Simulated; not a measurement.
Values for one crystal, relaxed and computed with PBEsol in a plane-wave PAW code; other levels are named.

- Volume per atom: 11.22 Å³
- Band gap: 2.85 eV (indirect)
- Smallest direct gap on the standard path: 2.95 eV
- Hole effective mass: 2.1, 4.0, 5.6 mₑ (principal values)
- Poisson's ratio: 0.28
- Conduction-band minimum: at Γ
- Young's modulus: 194 GPa

Task: Pick the material that matches.
A) NiO, nearly rock salt
B) BaInHO2, P4/mmm (Ba on 1d, In on 1a, O on 2f, H on 1b)
C) CaTiO3, R3c (Ca on 6a, Ti on 6a, O on 18b)
D) In2O3, corundum

Result: C, CaTiO3, R3c (Ca on 6a, Ti on 6a, O on 18b)

The start of the workflow was typed in or built on a structure type; neither database checked (COD, Materials Project) lists it. COD files the formula under space group No. 11, 62, 65, 140, 221. Whether it is the stable phase at ambient conditions was not checked. Symmetry was held in the PBEsol relaxation; its stability against distortions is not shown here. The workflow began spin-polarised and lost its moments.

Potentials: the earlier of the program's two PAW sets. The files were generated under PBE; for other functionals the program regenerates the frozen cores, and for LDA and PBEsol the local potential too.
